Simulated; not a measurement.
Question: CaTiO$_{3}$ (cubic perovskite, Pm-3m) is relaxed with the unnamed program at the PBEsol level (PAW). What lattice parameters of the conventional cell result?

Answer: a = 3.841 Å.

Question: Is it a metal or does it have a gap at this level?

Answer: A gap of 1.89 eV, indirect.

The workflow started from an entry of the Crystallography Open Database (COD), which files this formula under 5 space groups. Its standing as an ambient phase is unchecked. The cell was relaxed with PBEsol under the symmetry of its start; its stability against distortions is not shown here. No spin polarisation was allowed.

Potentials: the later of the program's two PAW sets.
